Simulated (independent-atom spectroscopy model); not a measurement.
## K₂Dy₄Cu₄Se₉: electron backscattering and penetration

Material: K₂Dy₄Cu₄Se₉, density 6.118 g/cm³ (from a DFT-relaxed cell). Monte Carlo simulation with 6000 electron tracks, free-atom Dirac elastic cross sections and the Joy-Luo stopping power; no straggling, secondaries or channelling.

Beam tilt 0° from the normal.

```csv
beam (keV),backscatter coefficient,mean exit energy / beam energy,depth holding 99 % of tracks (nm),median deposition depth (nm),radius holding 90 % of exits (nm)
2,0.35,0.72,50,14,22
7,0.36,0.72,300,88,150
20,0.37,0.72,1500,470,830
```

Run: 1.0 s of CPU time on 1 thread of Intel(R) Xeon(R) Processor @ 2.60GHz (shared host), peak memory 0.87 GiB.
